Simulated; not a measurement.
Task: Name crystals whose computed values (PBEsol (plane waves, PAW)) fall in these windows: B₀ by P(V) fit (GPa) 50 to 65; Θ_D (K) 190 to 220.

Result: 

```csv
crystal,B₀ by P(V) fit (GPa),Θ_D (K)
"CuCl, wurtzite",61.0,205
"LuBi, rock salt",61.1,193
"SnSb, rock salt",59.7,213
"ZnCdSe2, P3m1 (Zn on 1a, Cd on 1c, Se on 1c, Se on 1a)",56.1,216
"GaSb, NiAs type",62.2,197
```
Others may fit too.

Typed or built starts, not in the databases checked: GaSb, NiAs type. Not the usual ambient phase: CuCl, wurtzite; GaSb, NiAs type. Standing as an ambient phase not checked: LuBi, rock salt; SnSb, rock salt; ZnCdSe2, P3m1 (Zn on 1a, Cd on 1c, Se on 1c, Se on 1a). Perhaps ordered models of mixed-site phases: LuBi, rock salt. All cells were relaxed under the symmetry of their starts (and spin orders); stability against distortions was not tested throughout. Rows with no word on spin ran without spin polarisation. Scalar-relativistic: spin–orbit coupling is off unless named, which matters more the heavier the elements.

Potentials: the later of the program's two PAW sets.
